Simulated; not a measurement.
A run. Input:

Input:
```yaml
crystal:
  lattice:
    - [5.1151926381, 0.0, 0.0]
    - [0.0, 5.1807936665, 0.0]
    - [-0.8720421534, 0.0, 5.225815602]
  atoms:
    - { symbol: Hf, position: [0.2761774776, 0.4580772139, 0.7083035583] }
    - { symbol: Hf, position: [0.7238225224, 0.5419227861, 0.2916964417] }
    - { symbol: Hf, position: [0.7238225224, 0.9580772139, 0.7916964417] }
    - { symbol: Hf, position: [0.2761774776, 0.0419227861, 0.2083035583] }
    - { symbol: O, position: [0.4480710175, 0.7424625628, 0.9782839517] }
    - { symbol: O, position: [0.5519289825, 0.2575374372, 0.0217160483] }
    - { symbol: O, position: [0.5519289825, 0.2424625628, 0.5217160483] }
    - { symbol: O, position: [0.4480710175, 0.7575374372, 0.4782839517] }
    - { symbol: O, position: [0.0695634366, 0.33276824, 0.344913354] }
    - { symbol: O, position: [0.9304365634, 0.66723176, 0.655086646] }
    - { symbol: O, position: [0.9304365634, 0.83276824, 0.155086646] }
    - { symbol: O, position: [0.0695634366, 0.16723176, 0.844913354] }
kpoints:
  mp_grid: { grid: [6, 6, 6] }
  band_path:
    path:
      - [[0.0, 0.0, 0.0], [0.0, 0.5, 0.0], [0.0, 0.5, 0.5], [0.0, 0.0, 0.5], [0.0, 0.0, 0.0], [-0.5, 0.0, 0.5], [-0.5, 0.5, 0.5], [0.0, 0.5, 0.0], [-0.5, 0.5, 0.0], [-0.5, 0.0, 0.0], [0.0, 0.0, 0.0]]  # Γ-Z-D-B-Γ-A-E-Z-C_2-Y_2-Γ
      - [VBM, CBM]
    npoints: 11
hamiltonian:
  xc: r2scan
  pseudopotentials: { paw: { folder: ./paw }, kind: paw }
scf:
  n_extra_bands: 24
  convergence: { dr2_threshold: 0.0000000001 }
  occupations: { method: fixed }
checkpoint: { write: static.run }
output:
  forces: true
  stress: true
  eigenvalues: true
  cutoff_correction: 700 eV
  dos:
    e_range: [-15.0, 12.0]
    de: 0.05
    nscf_kmesh: { grid: [8, 8, 8] }
    projected: { site_lists: { cell: [Hf, O] } }
```

Output (shortened):

```
Pseudopotential: Hf, paw, valence charge 26
Pseudopotential: O, paw, valence charge 6
Functional definition: r2SCAN
Crystal: 12 atoms, lattice volume = 138.488 Å³
Basis set: ecut = 500 eV, 3539 PW (Γ), exchange–correlation on 160×160×160 points (64 copies of the dense FFT grid, shifted against one another)
Bands: 100, of which v1, the nominal top of the filled ones, is band 76 counted from 1 (75 counted from 0)
Symmetry: 4 space group operations
Space group: P21/c (ITA 14), of the structure as read, at distance tolerance 5.2e-5 Å
k-points: 80 of 216
SCF iter   1: F=—  HF=-67509.805619 eV  |F-HF|=—  |Δ(HF+E_count)|=         —  Δρ=8.88e-2  dr2=8.45e0  dr2_τ=6.48e-1  ethr=3.10e-3  ⟨swp⟩=4.1  Hψ=22348  notcnv=0  defer=1463
preconditioner: auto → Resta (q_TF=auto, 2.771 Å⁻¹)
SCF iter   2: F=—  HF=-67508.830536 eV  |F-HF|=—  |Δ(HF+E_count)|=   9.75e-1  Δρ=4.40e-2  dr2=2.29e0  dr2_τ=1.63e-1  ethr=3.10e-3  ⟨swp⟩=2.0  Hψ=15751  notcnv=0  defer=1450
SCF iter   3: F=—  HF=-67508.774428 eV  |F-HF|=—  |Δ(HF+E_count)|=   5.61e-2  Δρ=2.24e-2  dr2=5.73e-1  dr2_τ=6.64e-2  ethr=1.51e-3  ⟨swp⟩=2.0  Hψ=11553  notcnv=0  defer=1735
SCF iter   4: F=—  HF=-67508.614683 eV  |F-HF|=—  |Δ(HF+E_count)|=   1.60e-1  Δρ=7.11e-3  dr2=4.83e-2  dr2_τ=3.44e-3  ethr=3.77e-4  ⟨swp⟩=2.7  Hψ=12921  notcnv=0  defer=1747
SCF iter   5: F=—  HF=-67508.636696 eV  |F-HF|=—  |Δ(HF+E_count)|=   2.20e-2  Δρ=3.02e-3  dr2=1.17e-2  dr2_τ=1.74e-3  ethr=3.18e-5  ⟨swp⟩=2.0  Hψ=11559  notcnv=0  defer=1760
SCF iter   6: F=—  HF=-67508.634025 eV  |F-HF|=—  |Δ(HF+E_count)|=   2.67e-3  Δρ=5.52e-4  dr2=4.81e-4  dr2_τ=5.40e-5  ethr=7.71e-6  ⟨swp⟩=2.0  Hψ=11560  notcnv=0  defer=1760
SCF iter   7: F=—  HF=-67508.634589 eV  |F-HF|=—  |Δ(HF+E_count)|=   5.64e-4  Δρ=3.54e-4  dr2=1.51e-4  dr2_τ=1.04e-5  ethr=3.16e-7  ⟨swp⟩=2.0  Hψ=13128  notcnv=0  defer=1747
SCF iter   8: F=—  HF=-67508.634592 eV  |F-HF|=—  |Δ(HF+E_count)|=   3.46e-6  Δρ=1.99e-4  dr2=3.90e-5  dr2_τ=5.30e-6  ethr=9.92e-8  ⟨swp⟩=2.0  Hψ=12644  notcnv=0  defer=1438
SCF iter  13: F=-67508.634587 eV  HF=-67508.634587 eV  |F-HF|=2.91e-11  |Δ(HF+E_count)|=  2.76e-10  Δρ=2.06e-7  dr2=6.20e-11  dr2_τ=3.05e-12  ethr=1.00e-12  ⟨swp⟩=11.9  Hψ=40104  notcnv=0
SCF 1 converged in 13 iterations: F = -67508.634587 eV  dr2 = 6.20e-11
NSCF: frozen V_eff on 80 k-points
NSCF: frozen V_eff on 80 k-points
NSCF: frozen V_eff on 80 k-points
NSCF: frozen V_eff on 80 k-points
NSCF: frozen V_eff on 1 k-points
NSCF: frozen V_eff on 16 k-points
NSCF: frozen V_eff on 27 k-points
NSCF: frozen V_eff on 19 k-points
NSCF: frozen V_eff on 12 k-points
NSCF: frozen V_eff on 5 k-points
NSCF: frozen V_eff on 123 k-points
NSCF: frozen V_eff on 170 k-points
SCF converged after 13 iterations
Free energy (F): -67508.634587 eV
Harris-Foulkes:  -67508.634587 eV  (|F-HF|=2.91e-11)
Internal energy: -67508.634587 eV  (E = F + TS)
E sigma→0 (E₀):  -67508.634587 eV
Estimated correction to a cutoff of 700 eV: -0.036222 eV
Fermi energy:    12.591403 eV
--- Per-component energies (eV) ---
  E_band       = -282.401690
  E_kinetic    = 2982.560807
  E_local      = -29585.797229  (includes V_loc(G=0)·N_el)
  E_nonlocal   = 659.182635
  E_hartree    = 14065.687432
  E_xc         = -1578.983752
  E_vxc        = -1943.337149  (∫ρ·V_xc dr)
  E_paw        = -32213.068346  (= ΣΔE_a)
  E_vpaw       = -633.933874  (= ΣTr[D̂ρ^β])
  E_aug_tail   = 0.002515  (compensation charges beyond the density's cutoff)
  E_vtau       = 107.545644  (kinetic-family band-sum trace: ∫τ·v_τ [+ j·A + Jᵃ·Aᵃ] dr)
  E_ewald      = -21839.249337
  E_core_change = 1.030687  (= ΣΔE_core)
  E_smearing   =  0.000000  (= −TS)
  E_closure    = 0.000000  (closes the sum)
  Σ components = -67508.634587   (vs F -67508.634587, Δ=0.00e0)
  [band-id]    e_kinetic+e_local+e_nonlocal+2·e_hartree+e_vxc+e_vpaw+e_augmentation_tail+e_vtau = -282.401787   (vs E_band -282.401690, Δ=-9.67e-5)
--- Forces (eV/Å), atoms counted from 1 ---
  atom   1  Hf    -0.00304903     0.00319080    -0.00023802
  atom   2  Hf     0.00304903    -0.00319080     0.00023802
  atom   3  Hf     0.00304903     0.00319080     0.00023802
  atom   4  Hf    -0.00304903    -0.00319080    -0.00023802
  atom   5  O     -0.00045942    -0.00204189    -0.00042985
  atom   6  O      0.00045942     0.00204189     0.00042985
  atom   7  O      0.00045942    -0.00204189     0.00042985
  atom   8  O     -0.00045942     0.00204189    -0.00042985
  atom   9  O      0.00001325     0.00182734    -0.00439206
  atom  10  O     -0.00001325    -0.00182734     0.00439206
  atom  11  O     -0.00001325     0.00182734     0.00439206
  atom  12  O      0.00001325    -0.00182734    -0.00439206
  max |Σ_I F_I| component: 8.67e-19 eV/Å
--- Stress (GPa, compression-positive) ---
       -0.012431       0.000000      -0.010912
        0.000000      -0.029349       0.000000
       -0.010900       0.000000       0.016849
  P = ⅓ Tr σ = -0.0083 GPa (-0.083 kbar)
--- Band table (eV; the first three rows and the last of 80) ---
  k-point 0: bands = ["-49.3790", "-49.3583", "-49.3552", "-49.3544", "-17.7724", "-17.7414", "-17.7177", "-17.5156", "-17.4410", "-17.3985", "-17.3746", "-17.3359", "-17.3044", "-17.3032", "-17.2476", "-17.1946", "-6.5040", "-5.2069", "-5.0482", "-5.0344", …
  k-point 1: bands = ["-49.3775", "-49.3594", "-49.3552", "-49.3548", "-17.7537", "-17.7123", "-17.7034", "-17.5344", "-17.4628", "-17.3881", "-17.3723", "-17.3520", "-17.3064", "-17.2959", "-17.2521", "-17.2222", "-6.3960", "-5.1784", "-5.0839", "-5.0250", …
  k-point 2: bands = ["-49.3735", "-49.3629", "-49.3552", "-49.3552", "-17.7009", "-17.6664", "-17.6367", "-17.5665", "-17.5322", "-17.4089", "-17.3576", "-17.3562", "-17.3186", "-17.2899", "-17.2753", "-17.2635", "-6.0993", "-5.2959", "-5.1064", "-5.0174", …
  k-point 79: bands = ["-49.3647", "-49.3647", "-49.3586", "-49.3586", "-17.7461", "-17.7461", "-17.7168", "-17.7168", "-17.3739", "-17.3739", "-17.3054", "-17.3054", "-17.3014", "-17.3014", "-17.2389", "-17.2389", "-5.6382", "-5.6382", "-5.3266", "-5.3266", …
```

Cost: around 10 core-minutes (rough) on shared cores.

Space group P2_1/c. The cell was relaxed with r²SCAN under the symmetry of its start. The run is not spin-polarised. Scalar-relativistic: spin–orbit coupling is off unless named, which matters more the heavier the elements.

Potentials: the earlier of the program's two PAW sets. The files were generated under PBE; for other functionals the program regenerates the frozen cores, and for LDA and PBEsol the local potential too.

The program is a plane-wave DFT code.
